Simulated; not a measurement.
Two states of CoCl$_{2}$

```yaml
crystal:
  lattice:
    - [5.79753, 0.00000, 0.00000]
    - [0.00000, 5.79753, 0.00000]
    - [0.00000, 0.00000, 3.81102]
  atoms:
    - { symbol: Co, position: [0.00000, 0.00000, 0.00000] }
    - { symbol: Co, position: [0.50000, 0.50000, 0.50000] }
    - { symbol: Cl, position: [0.30400, 0.30400, 0.00000] }
    - { symbol: Cl, position: [0.69600, 0.69600, 0.00000] }
    - { symbol: Cl, position: [0.80400, 0.19600, 0.50000] }
    - { symbol: Cl, position: [0.19600, 0.80400, 0.50000] }
```

Method: r2SCAN, with U_eff = 4.49 eV on Co d (all-electron-ortho-atomic projectors); PAW, plane waves to 500 eV, 4×4×6 Γ-centred mesh, fermi-dirac occupations (width 0.1 eV), atoms fixed.

State A: Co1 up, Co2 up (collinear spin). State B: Co1 up, Co2 down (collinear spin).

Q: Which state is lower, and how do they differ?

A: State B is lower by 4.5 meV an atom at zero smearing.

```
state  free energy (meV/atom)  largest moment in a small sphere (μB)  net moment (μB/cell)  gap on mesh (eV)  pressure (GPa)  largest force (eV/Å)
    A                     4.5                                   2.76                  6.00              3.69            -1.5                  0.07
    B                     0.0                                   2.75                  0.00              3.87            -1.7                  0.07
```

Origin: a known structure type with other elements, at an estimated volume, so it need not be a known compound. Caveats: gaps of Fe, Co and Ni magnets come out low on these datasets.

Of two timed runs behind this (inputs of 6 atoms), the shorter took 2.2 min of wall time and the longer 3.3 min, on one thread of AMD EPYC 7R43 (Zen 3). Launch command: `dft run input.yaml --threads 1 --pin off --max-ram 2560MiB --backend cpu --events-out ev --progress --plain --runs-dir out`. The hosts were shared, and the program was a development build.
